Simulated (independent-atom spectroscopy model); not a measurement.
# X-ray reflectivity of SnO₂ / Zr / HfO₂ / Si

Simulated: specular X-ray reflectivity by Parratt recursion with Névot-Croce roughness and Henke factors; no beam divergence or background; θ is the grazing angle of incidence, not 2θ. Photon energy 8047.8 eV; layers from the top.

```csv
layer,density (g/cm³),thickness (nm),roughness of its top (nm)
SnO₂,6.75,16.4,0.61
Zr,5.98,2.15,0.13
HfO₂,8.64,17.2,0.72
Si,2.33,substrate,0.85
```

```
θ (°)  log₁₀ R
 0.08    -0.02
 0.11    -0.02
 0.14    -0.03
 0.17    -0.04
  0.2    -0.05
 0.23    -0.06
 0.26    -0.08
 0.29    -0.11
 0.32    -0.15
 0.35    -0.29
 0.38    -1.02
 0.41    -0.68
 0.44    -1.44
 0.47    -1.31
  0.5    -1.84
 0.53    -1.83
 0.56    -1.43
 0.59    -1.75
 0.62    -2.49
 0.65    -2.14
 0.68    -2.32
 0.71    -3.25
 0.74    -2.33
 0.77    -2.13
  0.8    -2.44
 0.83    -3.11
 0.86    -2.88
 0.89    -2.90
 0.92    -3.70
 0.95    -3.24
 0.98    -2.78
 1.01    -2.83
 1.04    -3.29
 1.07    -3.63
  1.1    -3.42
 1.13    -3.66
 1.16    -4.51
 1.19    -3.65
 1.22    -3.35
 1.25    -3.48
 1.28    -3.90
 1.31    -4.05
 1.34    -3.94
 1.37    -4.25
  1.4    -4.98
 1.43    -4.23
 1.46    -3.97
 1.49    -4.09
 1.52    -4.42
 1.55    -4.46
```

The reflectivity stays below one half from 0.38° on. Away from its ends the grid shows 11 minima deeper than 0.02 in log₁₀ R, and log₁₀ R is -4.5 at 1.55°.
